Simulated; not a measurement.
A trial cell of YN was relaxed with r2SCAN (plane waves to 500 eV, PAW, scalar-relativistic).

Before: C2/c (No. 15), mS8; a = 5.8379 Å, b = 4.2662 Å, c = 6.3925 Å, α = 90.00°, β = 99.54°, γ = 90.00°.

After relaxation:

Simulated powder pattern, Cu Kα, λ = 1.54184 Å (kinematic, ideal powder, no thermal factors, no anomalous dispersion; the 24 strongest lines at most, above 1 %, up to 2θ = 90°):

```csv
2θ (°),I/Imax (%)
31.66,100
36.71,93
52.90,61
62.97,45
66.12,20
78.08,9.3
86.69,20
89.53,28
```

Problem. Identify the relaxed structure from its pattern: crystal system, space group and cell.

Solution. Cubic, Fm-3m (No. 225), cF8, rock salt type; a = b = c = 4.8957 Å, α = β = γ = 90.00°. Sites: Y 4b (0.500, 0.500, 0.500); N 4a (0.000, 0.000, 0.000).

Problem. Index the strongest lines.

Solution. 31.66° (111), 36.71° (200), 52.90° (220), 62.97° (311), 89.53° (420).

No spin polarisation in the result.

The run could not lose the symmetry of its start.
